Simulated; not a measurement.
Relaxed-ion elastic tensor of SiGe in space group P-6m2 (No. 187; Ge on 1a, Si on 1f) in GPa (Voigt order), PBEsol (plane waves, PAW); density 4.73 g/cm³, 17.69 Å³ per atom.

|  | 1 | 2 | 3 | 4 | 5 | 6 |
|---|---|---|---|---|---|---|
| 1 | 108 | 34.5 | 86.7 | 0.0 | 0.0 | 0.0 |
| 2 | 34.5 | 108 | 86.7 | 0.0 | 0.0 | 0.0 |
| 3 | 86.7 | 86.7 | 126 | 0.0 | 0.0 | 0.0 |
| 4 | 0.0 | 0.0 | 0.0 | 36.5 | 0.0 | 0.0 |
| 5 | 0.0 | 0.0 | 0.0 | 0.0 | 36.5 | 0.0 |
| 6 | 0.0 | 0.0 | 0.0 | 0.0 | 0.0 | 36.7 |

**Question.** Is the crystal mechanically stable?

**Answer.** Yes: the smallest eigenvalue of C is 11.5 GPa.

**Question.** Work out the Voigt, Reuss and Hill averages.

**Answer.** K_V = 84.2, K_R = 61.2, K_H = 72.7; G_V = 30.9, G_R = 17.9, G_H = 24.4 GPa.

**Question.** Give Young's modulus, Poisson's ratio, Pugh's ratio and the universal anisotropy index.

**Answer.** E = 9KG/(3K + G) = 65.8 GPa; ν = 0.35; K/G = 2.98 (ductile by the Pugh limit of 1.75); A_U = 5G_V/G_R + K_V/K_R − 6 = 4.03.

**Question.** Estimate the sound speeds and the Debye temperature.

**Answer.** v_l = √((K + 4G/3)/ρ) = 4720 m/s, v_t = √(G/ρ) = 2270 m/s, mean 2550 m/s; Θ = (h/k)(3n/4πV)^(1/3) v_m = 292 K.

**Question.** How much does each axis shrink under pressure?

**Answer.** Linear compressibilities β_i = Σ_j S_ij (j = 1 to 3): x 13, y 13, z -10 per TPa.

The cell is a constructed one: a structure type filled with these elements; neither database checked (COD, Materials Project) lists it. Its standing as an ambient phase is unchecked. The cell was relaxed with PBEsol under the symmetry of its start; of distortions, only those at the zone centre were tested. As this level gives no gap, shear constants depend on the k-mesh and smearing (Fermi–Dirac, 0.1 eV here).

Potentials: the earlier of the program's two PAW sets. The files were generated under PBE; for other functionals the program regenerates the frozen cores, and for LDA and PBEsol the local potential too.
